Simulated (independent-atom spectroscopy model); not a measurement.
Calculated thin-foil intensities (RBEB ionisation, xraylib yields and rates) for an ideal detector. Only a fixed set of main lines is modelled (Kα, Kβ; from Sc Lℓ, Lη, Lα, Lβ1-4,6,15, Lγ1-3; from Gd Mα and Mβ, which are rough), and Siegbahn partners within 80 eV are merged at their weighted mean. Lines under 0.5 % are left out. Conditions: 120 keV beam, spectrum up to 10 keV.

Q: Which composition gives this spectrum?

```
energy (keV)  relative intensity
       0.957                 5.2
       0.984                 2.2
       1.098               100.0
       1.125                45.5
       1.193                 5.6
       1.239                10.6
       1.272                 4.1
       5.546                0.64
       6.269                15.3
       6.940                 1.3
       6.977                 6.7
       7.097                 1.8
       7.367                 2.6
       8.105                 1.2
       8.413                0.76
       9.243                82.8
```

In this model the signal per atom, relative to the largest, is 1.00 for the peak at 1.098, 0.917 for the peak at 6.269.

A. TbGa₂
B. Tb₅Ga₃
C. TbGa
D. TbGa₆

A: D. Assignments: 0.957 Ga Lℓ, 0.984 Ga Lη, 1.098 Ga Lα1,2, 1.125 Ga Lβ1, 1.193 Ga Lβ3,4, 1.239 Tb Mα1,2, 1.272 Tb Mβ, 5.546 Tb Lℓ, 6.269 Tb Lα1,2, 6.940 Tb Lβ4, 6.977 Tb Lβ1, 7.097 Tb Lβ3, 7.367 Tb Lβ2,15, 8.105 Tb Lγ1, 8.413 Tb Lγ2,3, 9.243 Ga Kα1,2. Intensity over signal per atom gives Ga 100.0/1.00 ≈ 100, Tb 15.3/0.917 ≈ 17, in the ratio 6 : 1.
